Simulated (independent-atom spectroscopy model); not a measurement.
Simulated ion backscattering from a thin film (Rutherford cross sections with L'Ecuyer screening, mean atomic weights, no energy loss or resonances); ideal resolution, and atoms about as light as the ion give no peak. Conditions: 1.5 MeV ⁴He ions, scattering angle 170°.

Q: Which composition gives this spectrum?

```
energy (keV)  relative intensity
         829                38.5
        1128                52.9
        1350               100.0
```

In this model the signal per atom, relative to the largest, is 0.0427 for the peak at 829, 0.176 for the peak at 1128, 1.00 for the peak at 1350.

A. SmAlFe
B. Sm₂Al₄Fe₁₃
C. SmAl₉Fe₃
D. SmAl₈Fe₄

A: C. Assignments: 829 Al, 1128 Fe, 1350 Sm. Intensity over signal per atom gives Al 38.5/0.0427 ≈ 900, Fe 52.9/0.176 ≈ 300, Sm 100.0/1.00 ≈ 100, in the ratio 9 : 3 : 1.
